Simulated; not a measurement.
Input:

LiBeSb:
```yaml
crystal:
  lattice:
    - [4.16564, 0.00000, 0.00000]
    - [-2.08282, 3.60755, 0.00000]
    - [0.00000, 0.00000, 6.77048]
  atoms:
    - { symbol: Li, position: [0.00000, 0.00000, 0.65260] }
    - { symbol: Li, position: [0.00000, 0.00000, 0.15260] }
    - { symbol: Be, position: [0.66667, 0.33333, 0.50722] }
    - { symbol: Be, position: [0.33333, 0.66667, 0.00722] }
    - { symbol: Sb, position: [0.66667, 0.33333, 0.89020] }
    - { symbol: Sb, position: [0.33333, 0.66667, 0.39020] }
```

This is the PBE-relaxed structure.

Question: All from plane-wave PAW PBE, unless another level is named. Predict the formation energy from the elements (no fitted shifts).

Answer: -0.25 eV/atom.

Question: Predict the hole effective mass.

Answer: 0.082, 1.4, 1.4 mₑ (principal values).

Question: Predict the smallest direct gap on the standard path.

Answer: 1.28 eV.

Question: What about the band gap?

Answer: 0.89 eV (indirect).

Question: Next, the valence-band maximum?

Answer: at Γ.

Question: Next, the conduction-band minimum?

Answer: at M (3 equivalent valleys).

Space group P6_3mc. The first step of the workflow began from a Materials Project structure, measured or hypothetical; the Crystallography Open Database files this formula in space group No. 186, but the cells were not matched. Whether it is the stable phase at ambient conditions was not checked. The PBE relaxation kept the symmetry of its start; whether a distortion lowers the energy is not shown. The references are the lowest solids computed at this level, not always the standard phases. Spin–orbit coupling is left out wherever it is not named.

Potentials: the later of the program's two PAW sets.
